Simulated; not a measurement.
Relaxed GeTe (alpha-GeTe type, space group R3m):

```
CELL_PARAMETERS angstrom
      2.11331     1.22012     3.63992
     -2.11331     1.22012     3.63992
      0.00000    -2.44024     3.63992
ATOMIC_POSITIONS crystal
  Ge 0.23423 0.23423 0.23423
  Te 0.76577 0.76577 0.76577
```

Scan: atom 1 (Ge, nearest neighbour Te at 2.852 Å; its periodic images, 4.2 Å or more away, move with it) is displaced along Cartesian [110], direction (0.707, 0.707, 0.000) in Cartesian axes, by s. The other atoms stay.

These are PBE (plane waves to 420 eV, PAW, scalar-relativistic) values and carry that method's errors. k mesh 8×8×8 (Γ-centred), Fermi-Dirac smearing 0.05 eV. The structure was relaxed on a denser 10×10×10 mesh, so a small force along z is left at s = 0 and shifts Fz in the other frames too. Energies are smeared free energies. GeTe was relaxed with its symmetry unable to fall. Spin-orbit coupling is left out, though Te is heavy. ΔE is measured from the undisplaced structure.

Successive frames, forces in eV/Å:

```csv
frame,ΔE (meV/cell),F on Ge1,F on Te2
s = -0.116 Å,8.9,"(0.095, 0.122, 0.059)","(-0.095, -0.122, -0.059)"
s = -0.058 Å,2.2,"(0.051, 0.058, 0.004)","(-0.051, -0.058, -0.004)"
s = 0.000 Å,0.0,"(0.000, 0.000, -0.015)","(0.000, 0.000, 0.015)"
```

What are the energy and the forces in the next frame, s = 0.058 Å?

ΔE (meV/cell) = 2.4.

```csv
atom,Fx,Fy,Fz
Ge1,-0.064,-0.058,0.005
Te2,0.064,0.058,-0.005
```

(A displaced cell: forces are minus the slopes of the energy, force constants its curvatures, and phonons follow from these.)
